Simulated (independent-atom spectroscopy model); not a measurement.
## Photoelectron survey of Sm₅Ge₃

Material: Sm₅Ge₃, density 7.353 g/cm³ (from a DFT-relaxed cell). Simulated without chemical shifts from Dirac-Slater cross sections, dipole angular factors and TPP-2M paths; analyser transmission is flat. The TPP-2M gap parameter is set to 0, which shortens the paths if the solid is an insulator. At this photon energy non-dipole terms are ignored and TPP-2M is extrapolated. Listed are full shells bound by more than 14 eV, with kinetic energy above 150 eV and area above 1 % of the strongest (a doublet is listed only if both partners pass the cuts on binding and kinetic energy, and then whole if its stronger partner passes 1 %); Auger lines and the 2s levels of N, O and F are left out, and shallow levels are bands in real solids.

Conditions: photon energy 5414.7 eV, 54.7° between source and analyser.

```csv
binding energy (eV),assignment,relative intensity
21.3,Sm 5p,5.7
37.4,Sm 5s,2.5
120.8,Ge 3p3/2,4.5
124.9,Ge 3p1/2,2.5
129.0,Sm 4d,26.5
180.1,Ge 3s,5.4
247.4,Sm 4p3/2,26.1
265.6,Sm 4p1/2,14.5
347.2,Sm 4s,13.8
1083.4,Sm 3d5/2,73.5
1110.9,Sm 3d3/2,53.1
1217.0,Ge 2p3/2,29.5
1248.1,Ge 2p1/2,15.9
1414.6,Ge 2s,28.1
1419.8,Sm 3p3/2,100.0
1541.0,Sm 3p1/2,53.5
1723.0,Sm 3s,42.9
```

Q: How do the shares of the listed intensity compare with the atomic fractions?

A: Sm: 82.8 % of the intensity, 62.5 % of the atoms; Ge: 17.2 % of the intensity, 37.5 % of the atoms. Subshell cross sections and mean free paths differ from peak to peak.
